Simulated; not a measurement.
## Mo2WSe6 (P-62m) at 2 levels of theory

One geometry, relaxed with PBE; plane waves with PAW potentials, scalar-relativistic. No spin polarisation. Gaps are the least over mesh and band path; pressure is positive in compression.

Space group P-62m (No. 189). a = 5.753 Å, b = 5.753 Å, c = 8.219 Å, α = 90.00°, β = 90.00°, γ = 120.00°
| atom | site | symmetry | x | y | z |
| --- | --- | --- | --- | --- | --- |
| Mo | 2c | -6.. | 0.3333 | 0.6667 | 0.0000 |
| W | 1a | -62m | 0.0000 | 0.0000 | 0.0000 |
| Se | 6i | ..m | 0.3333 | 0.0000 | 0.2033 |

| level | cutoff (eV) | k mesh | gap (eV) | pressure (GPa) |
| --- | --- | --- | --- | --- |
| PBE | 420 | 6×6×4 | 1.39 | 0.0 |

Q: What comes out on the same cell with PBEsol?

A:
| level | cutoff (eV) | k mesh | gap (eV) | pressure (GPa) |
| --- | --- | --- | --- | --- |
| PBEsol | 420 | 6×6×4 | 1.39 | -3.3 |

Spin-orbit coupling matters for the bands of heavy elements and is left out. The cell holds layers, chains or molecules and no dispersion correction was added, so their binding is poorly described.

It was reached by relaxing an invented guess, and it needn't be the stable form of this composition.

Wall time of the runs with 9 atoms in the input, where recorded: PBE cell relaxation, 94 s; PBE single point, 3.1 min; PBEsol single point, 3.2 min. They ran on one thread of Intel Xeon 6975P-C (Granite Rapids). Each time covers all that its run computed. The hosts were shared, and the program was a development build.
